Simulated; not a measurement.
CaF2 (rutile, space group No. 136) under volume change, PBE in a plane-wave PAW code, shape and atoms relaxed at each volume.

| V (Å³/atom) | E − E(relaxed) (meV/atom) | P (GPa) | gap on the k-mesh (eV) |
|---|---|---|---|
| 14.914 | 30.6 | 7.25 | 7.15 |
| 15.406 | 12.8 | 4.42 | 7.02 |
| 15.898 | 3.0 | 2.03 | 6.89 |
| 16.389 | 0.0 | 0.00 | 6.77 |
| 16.881 | 2.7 | -1.71 | 6.65 |
| 17.373 | 10.2 | -3.16 | 6.53 |
| 17.864 | 21.8 | -4.37 | 6.43 |

### Question
What does a third-order Birch–Murnaghan fit give for V₀, B₀ and B′?

### Answer
V₀ = 16.39 Å³/atom, B₀ = 61.9 GPa, B′ = 4.6.

### Question
How does the gap respond to pressure near equilibrium?

### Answer
dE_g/d ln V ≈ -4.0 eV, so dE_g/dP = −(dE_g/d ln V)/B₀ ≈ 65 meV/GPa (for the gap sampled on this mesh).

Space group P4_2/mnm (rutile). A made-up cell: these elements were put on the sites of a structure type; neither database checked (COD, Materials Project) lists it. It is not the phase usual at ambient conditions (space group No. 225). The PBE relaxation kept the symmetry of its start; its stability against distortions is not shown here.

Potentials: the earlier of the program's two PAW sets.
